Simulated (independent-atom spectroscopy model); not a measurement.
Electron-excited X-ray lines of Li₃CrNi₂O₆

Material: Li₃CrNi₂O₆, density 4.507 g/cm³ (from a DFT-relaxed cell). Calculated thin-foil intensities (RBEB ionisation, xraylib yields and rates) for an ideal detector. Only a fixed set of main lines is modelled (Kα, Kβ; from Sc Lℓ, Lη, Lα, Lβ1-4,6,15, Lγ1-3; from Gd Mα and Mβ, which are rough), and Siegbahn partners within 80 eV are merged at their weighted mean. Lines under 0.5 % are left out.

Conditions: 60 keV beam, spectrum up to 10 keV.

| energy (keV) | assignment | relative intensity |
| --- | --- | --- |
| 0.500 | Cr Lℓ | 2.7 |
| 0.510 | Cr Lη | 0.81 |
| 0.525 | O Kα1,2 | 100.0 |
| 0.572 | Cr Lα1,2 | 17.1 |
| 0.581 | Cr Lβ1 | 5.4 |
| 0.652 | Cr Lβ3,4 | 1.2 |
| 0.743 | Ni Lℓ | 4.3 |
| 0.760 | Ni Lη | 1.1 |
| 0.851 | Ni Lα1,2 | 57.6 |
| 0.868 | Ni Lβ1 | 15.8 |
| 0.940 | Ni Lβ3,4 | 3.0 |
| 5.412 | Cr Kα1,2 | 26.7 |
| 5.947 | Cr Kβ1,3 | 3.4 |
| 7.472 | Ni Kα1,2 | 46.3 |
| 8.265 | Ni Kβ1,3 | 6.3 |

**Question.** How do the shares of the listed intensity compare with the atomic fractions?

**Answer.** Ni: 46.1 % of the intensity, 16.7 % of the atoms; O: 34.3 % of the intensity, 50.0 % of the atoms; Cr: 19.7 % of the intensity, 8.3 % of the atoms. Ionisation cross sections and fluorescence yields differ from line to line. No peak is listed for Li (not excited, outside the range or under the cut).
